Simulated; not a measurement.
The relaxed structure here is a generated cell of Mn: the first start was made by placing the elements on the sites of a structure type, and the end was not matched to a known phase here, so it may be hypothetical.

One stationary structure of Mn. Space group Fd-3m (No. 227), diamond type. Computed with PBE (plane waves to 420 eV, PAW, scalar-relativistic).

```xyz
2
Lattice="0.0000 2.4759 2.4759 2.4759 0.0000 2.4759 2.4759 2.4759 0.0000" Properties=species:S:1:pos:R:3 pbc="T T T"
Mn     1.2379     1.2379     1.2379
Mn     0.0000     0.0000     0.0000
```

* **Volume per atom**: 15.18 Å³
* **Band gap**: zero (metallic)
* **Density of states at the Fermi level**: about 0.74 states/eV/atom (0.05 eV Fermi–Dirac broadening, 16×16×16 k-mesh)
* **Magnetic moment**: zero (the starting moments vanished)
* **Shortest distances**: Mn–Mn 2.14 Å
* **k-mesh**: 16×16×16

Band energies at high-symmetry points (eV from the Fermi level; labels of this space group; no spin-orbit coupling), from −5 eV up to 1.7 eV:

```csv
point,energies
Γ,-2.10 -2.10 -1.70 -1.70 -1.70 0.44 0.44 0.44
X,-3.00 -3.00 -1.64 -1.64 -0.62 -0.62 0.08 0.08
U,-3.13 -2.69 -1.90 -1.25 -0.84 -0.30 -0.29 0.01
K,-3.13 -2.69 -1.90 -1.25 -0.84 -0.30 -0.29 0.01
L,-2.58 -2.26 -1.97 -1.97 -1.73 -1.73 -0.47 1.08 1.08
W,-3.02 -3.02 -1.25 -1.25 -0.68 -0.68 -0.27 -0.27
```

No spin polarisation in the result: the starting moments vanished. A magnetic state may lie lower.

The run could not lose the symmetry of its start: the end is stationary, and may be a saddle point rather than a minimum.

All atoms sit on sites fixed by symmetry, so only the cell could relax.
